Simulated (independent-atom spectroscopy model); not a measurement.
PbBrF: X-ray fluorescence

Material: PbBrF, density 7.666 g/cm³ (from a cell in the Crystallography Open Database). Calculated with the Sherman equation for a thick sample under monochromatic light: primary fluorescence only, ideal detector. Only a fixed set of main lines is modelled (Kα, Kβ; from Sc Lℓ, Lη, Lα, Lβ1-4,6,15, Lγ1-3; from Gd Mα and Mβ, which are rough), and Siegbahn partners within 80 eV are merged at their weighted mean. Lines under 1 keV or 0.3 % are left out.

Conditions: 40 keV photons, incidence 30°, take-off 60° from the surface.

```
energy (keV)  assignment  relative intensity  depth (μm)
       2.347    Pb Mα1,2                 1.3        0.89
       2.444       Pb Mβ                0.82        0.98
       9.184       Pb Lℓ                 3.9         7.7
      10.450      Pb Lα2                 9.8          10
      10.551      Pb Lα1                88.3          10
      11.349       Pb Lη                 1.8          12
      11.908    Br Kα1,2               100.0          13
      12.142      Pb Lβ6                 1.7          14
      12.307      Pb Lβ4                11.5          14
      12.614      Pb Lβ1                79.0          15
      12.620   Pb Lβ2,15                26.9          15
      12.794      Pb Lβ3                13.5          15
      13.290    Br Kβ1,3                10.0         8.6
      13.469      Br Kβ2                0.78         8.9
      14.765      Pb Lγ1                 9.5         8.7
      15.097      Pb Lγ2                 1.9         9.1
      15.216      Pb Lγ3                 1.9         7.6
```

The depth is the 1/e sampling depth of each line in this geometry.

No peak is listed for F: its lines are not excited, lie outside the range or fall under the cut.
